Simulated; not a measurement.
Pd:
```xyz
1
Lattice="0.0000 1.9374 1.9374 1.9374 0.0000 1.9374 1.9374 1.9374 0.0000" Properties=species:S:1:pos:R:3 pbc="T T T"
Pd     0.0000     0.0000     0.0000
```

Relaxed with PBEsol. Special points in fractions of this cell's reciprocal vectors: Γ (0.000, 0.000, 0.000); X (0.500, 0.000, 0.500); U (0.625, 0.250, 0.625); K (0.375, 0.375, 0.750); L (0.500, 0.500, 0.500); W (0.500, 0.250, 0.750).

**Question.** List the band energies nearest the Fermi level at these points for PBEsol (plane waves, PAW).

**Answer.** In eV from the Fermi level; about four levels below and three above (degenerate sets whole), none deeper than 8.9 eV; … stands for higher levels left out; points with the same levels are listed once.

```json
[
 {"k": "Γ", "below": "-2.93 -2.93 -2.93 -1.26 -1.26", "above": "…"},
 {"k": "X", "below": "-5.56 -5.26 -0.04", "above": "0.30 0.30 …"},
 {"k": "U", "below": "-4.29 -2.05 -0.98 -0.17", "above": "…"},
 {"k": "L", "below": "-2.97 -2.97 -0.02 -0.02", "above": "…"},
 {"k": "W", "below": "-4.46 -3.50 -3.50 -1.36", "above": "0.30 …"}
]
```

Space group Fm-3m (fcc (Cu type)). The PBEsol relaxation kept the symmetry of its start. No spin polarisation was allowed. Spin–orbit coupling is left out wherever it is not named.

Potentials: the earlier of the program's two PAW sets. The files were generated under PBE; for other functionals the program regenerates the frozen cores, and for LDA and PBEsol the local potential too.
